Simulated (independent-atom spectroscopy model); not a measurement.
**X-ray reflectivity of La / IrO₂ / MgO / SrTiO₃**

Model calculation of the specular X-ray reflectivity by Parratt recursion with Névot-Croce roughness and Henke factors; no beam divergence or background; θ is the grazing angle of incidence, not 2θ. Photon energy 10000 eV; layers from the top.

| layer | density (g/cm³) | thickness (nm) | roughness of its top (nm) |
| --- | --- | --- | --- |
| La | 5.91 | 12.2 | 0.95 |
| IrO₂ | 10.49 | 40.6 | 0.68 |
| MgO | 3.09 | 2.48 | 0.38 |
| SrTiO₃ | 5.12 | substrate | 0.83 |

(θ (°), log₁₀ R): (0.060, -0.03), (0.070, -0.03), (0.080, -0.04), (0.090, -0.04), (0.100, -0.05), (0.110, -0.05), (0.120, -0.06), (0.130, -0.06), (0.140, -0.07), (0.150, -0.08), (0.160, -0.08), (0.170, -0.09), (0.180, -0.10), (0.190, -0.11), (0.200, -0.12), (0.210, -0.14), (0.220, -0.16), (0.230, -0.18), (0.240, -0.20), (0.250, -0.24), (0.260, -0.28), (0.270, -0.35), (0.280, -0.45), (0.290, -0.60), (0.300, -0.87), (0.310, -1.23), (0.320, -1.18), (0.330, -0.89), (0.340, -0.90), (0.350, -0.94), (0.360, -0.87), (0.370, -1.09), (0.380, -1.31), (0.390, -1.14), (0.400, -1.13), (0.410, -1.41), (0.420, -1.92), (0.430, -1.80), (0.440, -1.59), (0.450, -1.69), (0.460, -2.15), (0.470, -3.75), (0.480, -2.75), (0.490, -2.41), (0.500, -2.58), (0.510, -2.90), (0.520, -2.53), (0.530, -2.24), (0.540, -2.24), (0.550, -2.57), (0.560, -3.76), (0.570, -2.80), (0.580, -2.23), (0.590, -2.06), (0.600, -2.11), (0.610, -2.41), (0.620, -3.12), (0.630, -3.07), (0.640, -2.48), (0.650, -2.26)

The reflectivity stays below one half from 0.27° on. Away from its ends the grid shows 8 minima deeper than 0.02 in log₁₀ R, and log₁₀ R is -2.3 at 0.65°.
